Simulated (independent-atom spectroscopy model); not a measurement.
# Ho₃Ir: ion backscattering

Material: Ho₃Ir, density 10.912 g/cm³ (from a DFT-relaxed cell). Simulated ion backscattering from a thin film (Rutherford cross sections with L'Ecuyer screening, mean atomic weights, no energy loss or resonances); ideal resolution, and atoms about as light as the ion give no peak.

Input settings:

```yaml
task: "rbs"
elements: ["Ho", "Ir"]
counts: [3, 1]
density: 10.912   # g/cm^3
ion: "He"
ion_energy: 1.0   # MeV
scattering_angle: 170   # deg
```

Conditions: 1 MeV ⁴He ions, scattering angle 170°.

```tsv
energy (keV)	assignment	relative intensity	kinematic factor	cross section (b/sr)
908	Ho	100.0	0.9081	23.0
921	Ir	43.8	0.9207	30.2
```

Task: How do the shares of the listed intensity compare with the atomic fractions?

Result: Ho: 69.5 % of the intensity, 75.0 % of the atoms; Ir: 30.5 % of the intensity, 25.0 % of the atoms. The Rutherford cross section grows roughly as Z².
